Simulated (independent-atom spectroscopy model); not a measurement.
# X-ray reflectivity of B₄C / SiO₂ / MgO

Calculated: specular X-ray reflectivity by Parratt recursion with Névot-Croce roughness and Henke factors; no beam divergence or background; θ is the grazing angle of incidence, not 2θ. Photon energy 8047.8 eV; layers from the top.

| layer | density (g/cm³) | thickness (nm) | roughness of its top (nm) |
| --- | --- | --- | --- |
| B₄C | 2.23 | 3.09 | 0.35 |
| SiO₂ | 1.97 | 47.3 | 0.71 |
| MgO | 3.58 | substrate | 0.76 |

(θ (°), log₁₀ R): (0.070, 0.00), (0.090, 0.00), (0.110, 0.00), (0.130, 0.00), (0.150, -0.01), (0.170, -0.01), (0.190, -0.02), (0.210, -0.11), (0.230, -0.08), (0.250, -0.25), (0.270, -0.11), (0.290, -1.07), (0.310, -1.44), (0.330, -1.12), (0.350, -1.56), (0.370, -3.64), (0.390, -1.75), (0.410, -1.70), (0.430, -2.33), (0.450, -3.05), (0.470, -2.11), (0.490, -2.11), (0.510, -2.76), (0.530, -3.30), (0.550, -2.45), (0.570, -2.43), (0.590, -2.98), (0.610, -3.70), (0.630, -2.78), (0.650, -2.69), (0.670, -3.11), (0.690, -4.08), (0.710, -3.12), (0.730, -2.93), (0.750, -3.22), (0.770, -4.19), (0.790, -3.49), (0.810, -3.17), (0.830, -3.34), (0.850, -4.09), (0.870, -3.89), (0.890, -3.42), (0.910, -3.47), (0.930, -4.02), (0.950, -4.31), (0.970, -3.70), (0.990, -3.62), (1.010, -3.99), (1.030, -4.63), (1.050, -4.01), (1.070, -3.80), (1.090, -4.02), (1.110, -4.68), (1.130, -4.34), (1.150, -4.01), (1.170, -4.10), (1.190, -4.61), (1.210, -4.68), (1.230, -4.24), (1.250, -4.20)

The reflectivity stays below one half from 0.29° on. Away from its ends the grid shows 14 minima deeper than 0.02 in log₁₀ R, and log₁₀ R is -4.2 at 1.25°.
